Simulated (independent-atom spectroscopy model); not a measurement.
**X-ray reflectivity of Rh / LiF / Be / SrTiO₃**

Simulated: specular X-ray reflectivity by Parratt recursion with Névot-Croce roughness and Henke factors; no beam divergence or background; θ is the grazing angle of incidence, not 2θ. Photon energy 10000 eV; layers from the top.

| layer | density (g/cm³) | thickness (nm) | roughness of its top (nm) |
| --- | --- | --- | --- |
| Rh | 11.46 | 6.69 | 0.26 |
| LiF | 2.48 | 9.97 | 0.86 |
| Be | 1.79 | 1.7 | 0.4 |
| SrTiO₃ | 5.12 | substrate | 0.51 |

(θ (°), log₁₀ R): (0.090, -0.01), (0.130, -0.02), (0.170, -0.03), (0.210, -0.05), (0.250, -0.06), (0.290, -0.13), (0.330, -0.25), (0.370, -0.43), (0.410, -0.55), (0.450, -0.68), (0.490, -0.95), (0.530, -1.43), (0.570, -2.05), (0.610, -2.20), (0.650, -2.37), (0.690, -2.83), (0.730, -2.55), (0.770, -2.20), (0.810, -2.14), (0.850, -2.30), (0.890, -2.61), (0.930, -2.75), (0.970, -2.69), (1.010, -2.77), (1.050, -3.09), (1.090, -3.64), (1.130, -3.50), (1.170, -3.24), (1.210, -3.26), (1.250, -3.48), (1.290, -3.62), (1.330, -3.47), (1.370, -3.39), (1.410, -3.49), (1.450, -3.74), (1.490, -3.94), (1.530, -3.87), (1.570, -3.83), (1.610, -3.94), (1.650, -4.14), (1.690, -4.21), (1.730, -4.12), (1.770, -4.10), (1.810, -4.20), (1.850, -4.34), (1.890, -4.37), (1.930, -4.35), (1.970, -4.39), (2.010, -4.50), (2.050, -4.59), (2.090, -4.61), (2.130, -4.62), (2.170, -4.68), (2.210, -4.77), (2.250, -4.82), (2.290, -4.82), (2.330, -4.85), (2.370, -4.93), (2.410, -5.01), (2.450, -5.04)

The reflectivity stays below one half from 0.37° on. Away from its ends the grid shows 7 minima deeper than 0.02 in log₁₀ R, and log₁₀ R is -5.0 at 2.45°.
